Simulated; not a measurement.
Input:

PtC:
```cif
data_CPt
_chemical_formula_sum 'Pt1 C1'
_space_group_name_H-M_alt 'P 1'
_space_group_IT_number 1
_cell_length_a 3.30155
_cell_length_b 3.30155
_cell_length_c 3.30155
_cell_angle_alpha 60.000
_cell_angle_beta 60.000
_cell_angle_gamma 60.000
loop_
_space_group_symop_operation_xyz
  'x, y, z'
loop_
_atom_site_label
_atom_site_type_symbol
_atom_site_fract_x
_atom_site_fract_y
_atom_site_fract_z
_atom_site_occupancy
Pt1 Pt 0.00000 0.00000 0.00000 1
C1 C 0.25000 0.25000 0.25000 1
```

This is the PBEsol-relaxed structure.

Q: All from PBEsol in a plane-wave PAW code, unless another level is named. Predict the Hill bulk and shear moduli.

A: 243 and 36.9 GPa.

Q: Give the elastic constants (relaxed ions, GPa).

A: C11 = 276, C12 = 226, C44 = 48.3.

Q: Predict the highest zone-centre frequency.

A: 567 cm⁻¹.

Space group F-43m (zinc blende). The start of the workflow was typed in or built on a structure type; neither database checked (COD, Materials Project) lists it. Whether it is the stable phase at ambient conditions was not checked. The PBEsol relaxation kept the symmetry of its start; whether a distortion lowers the energy is not shown. No spin polarisation was allowed. Its formation energy is positive at this level, so the cell may be metastable or incomplete. As this level gives no gap, shear constants depend on the k-mesh and smearing (Fermi–Dirac, 0.1 eV here). As this level gives no gap, phonon frequencies hold no LO–TO term and depend on the k-mesh and smearing (Fermi–Dirac, 0.1 eV here). Spin–orbit coupling is left out wherever it is not named.

Potentials: the earlier of the program's two PAW sets. The files were generated under PBE; for other functionals the program regenerates the frozen cores, and for LDA and PBEsol the local potential too.
